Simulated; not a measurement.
## Ge3H as a free-standing sheet: computed properties

Ge$_{3}$H:
```
Ge3H
1.0
    4.06853     0.00000     0.00000
   -2.03426     3.52345     0.00000
    0.00000     0.00000    47.00000
Ge H
6 2
Cartesian
  0.00000   0.00000  19.81759
  0.00000   2.34896  20.60576
  0.00000   2.34896  23.08472
  2.03426   1.17448  23.91528
  2.03426   1.17448  26.39424
  0.00000   0.00000  27.18241
  0.00000   0.00000  18.25883
  0.00000   0.00000  28.74117
```
The layer is periodic in x and y and isolated along z.

Method: plane-wave PAW PBE. Lattice and atoms are relaxed at this level; other levels are named.

### Structure

```yaml
In-plane lattice: a = 4.069 Å
distance_between_the_outermost_nuclei: 10.48 Å
```

### Electronic structure

```yaml
band_gap: 0.35 eV (direct)
valence_band_maximum: at Γ
conduction_band_minimum: at Γ
Ionisation potential (Kohn–Sham): 4.50 eV
Electron affinity (Kohn–Sham): 4.15 eV
Electron effective mass, in the valley at Γ: 0.054 mₑ
Hole effective mass, in the valley at Γ: "band 1: 0.67 mₑ; band 2: 0.030 mₑ"
Electron effective mass with spin–orbit coupling, in the valley at Γ: 0.053 mₑ
Hole effective mass with spin–orbit coupling, in the valley at Γ: 0.047 mₑ
Gap with spin–orbit coupling: 0.26 eV
```

Space group P-3m1 (diamond (111) sheet of 3 bilayers). The layer was typed in or built on a layer type; whether it exists free-standing was not checked. Symmetry was held in the PBE relaxation; whether a distortion lowers the energy is not shown. Spin–orbit coupling is left out wherever it is not named.

Potentials: the earlier of the program's two PAW sets.
